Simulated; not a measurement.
Simulated powder pattern, Co Kα, λ = 1.79026 Å (kinematic, ideal powder, no thermal factors, no anomalous dispersion; the 30 strongest lines at most, above 1 %, up to 2θ = 90°):

| 2θ (°) | d (Å) | I/Imax (%) |
|---|---|---|
| 17.16 | 5.998 | 9.8 |
| 20.63 | 4.998 | 12 |
| 20.64 | 4.996 | 12 |
| 28.74 | 3.606 | 6.0 |
| 29.95 | 3.465 | 2.8 |
| 32.13 | 3.234 | 4.3 |
| 32.15 | 3.233 | 4.3 |
| 34.71 | 3.001 | 44 |
| 34.73 | 2.999 | 89 |
| 38.02 | 2.748 | 3.0 |
| 38.88 | 2.690 | 7.7 |
| 41.98 | 2.499 | 50 |
| 42.00 | 2.498 | 100 |
| 46.74 | 2.257 | 74 |
| 59.24 | 1.811 | 3.1 |
| 59.51 | 1.804 | 8.7 |
| 59.51 | 1.804 | 8.6 |
| 59.52 | 1.803 | 35 |
| 62.23 | 1.732 | 61 |
| 62.27 | 1.731 | 30 |
| 73.25 | 1.500 | 4.5 |
| 73.30 | 1.500 | 9.0 |
| 77.90 | 1.424 | 9.3 |
| 77.95 | 1.423 | 19 |
| 81.29 | 1.374 | 27 |
| 81.30 | 1.374 | 27 |
| 81.34 | 1.374 | 27 |
| 83.45 | 1.345 | 4.0 |
| 83.46 | 1.345 | 4.1 |
| 83.46 | 1.345 | 16 |

The pattern belongs to a structure relaxed with PBE in a plane-wave PAW code.

Pick the material that matches.
A. MgZn3O4, C2 (Pearson symbol mS64)
B. Zn3N2, La2O3 or Ni2Al3 type
C. KZnF3, cubic perovskite
D. HfO2, fluorite

A, MgZn3O4, C2 (Pearson symbol mS64)

Give the lattice parameters.

a = 12.004 Å, b = 6.925 Å, c = 9.027 Å, β = 90.0°.

The start of the workflow was typed in or built on a structure type; neither database checked (COD, Materials Project) lists it. Its standing as an ambient phase is unchecked. The cell was relaxed with PBE under the symmetry of its start; whether a distortion lowers the energy is not shown.

Potentials: the later of the program's two PAW sets.
